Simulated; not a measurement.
A crystal relaxed with r2SCAN+rVV10 in a plane-wave code has space group R3m:H (No. 160) and a = 10.814 Å, c = 7.418 Å.

```
atom  site       x       y       z
  Xx    3a  0.0000  0.0000  0.3029
  Xx    9b  0.0869  0.1737  0.2337
   C    3a  0.0000  0.0000  0.5051
  Cl    9b  0.7759  0.5518  0.3382
  Cl    9b  0.1576  0.3153  0.3891
   O    3a  0.0000  0.0000  0.6572
```

With r2SCAN the valence top lies at T and the conduction bottom at k = (0.198, 0.198, 0.271), 4.46 eV higher; the smallest vertical gap, at L, is 4.54 eV. The HSE06 gap is indirect, 5.30 eV (T to k = (0.198, 0.198, 0.271)), below the direct gap of 5.37 eV at L. PBE0 gives an indirect gap of 6.06 eV, from T to k = (0.198, 0.198, 0.271); the least direct gap is 6.14 eV at L. Meshes: r2SCAN 4×4×4, HSE06 4×4×4, PBE0 4×4×4. r2SCAN's ε∞ is 2.6 along x and y, 3.0 along z.

Question: Which element is Xx?
A. In
B. Ga
C. B
D. Tl

Answer: C. Xx is B: a 12-atom cell of B₄COCl₆ from a published structure. B is surrounded by 1 C at 1.50 Å and 3 B at 1.71 Å and 1 O at 2.63 Å; B is surrounded by 1 B at 1.71 Å and 2 Cl at 1.75–1.76 Å; C is surrounded by 1 O at 1.13 Å and 1 B at 1.50 Å; Cl is surrounded by 1 B at 1.75 Å; Cl is surrounded by 1 B at 1.76 Å; O is surrounded by 1 C at 1.13 Å and 1 B at 2.63 Å.

No spin polarisation; the structure comes from an open crystallographic database, the properties from the calculation.

Where an edge lies off the special points, it is a point of the mesh or the k point where a search put PBE's edge or least direct gap, reused for the other functionals, whose own edges may lie a little apart.

Coordinates of k points refer to the reciprocal vectors of the primitive cell of the runs.

The meshes of the hybrids are coarse, so their gaps aren't converged to the digits shown.

For a response run the program warns that the ground state's bands aren't all converged, so ε∞ carries an extra error.

Cost: 7 timed runs behind this (inputs of 12 atoms) took 6.8 to 63 s of wall time each (median 34 s), on one NVIDIA H100 GPU, with 2 threads of AMD EPYC 7R13 (Zen 3). For example: PBE band structure, 6.8 s; r2SCAN single point, 7.8 s; r2SCAN+rVV10 relaxation, 34 s; PBE0 single point, 63 s; HSE06 single point, 63 s. Each time covers all that its run computed. The hosts were shared with other jobs. The program was a development build.
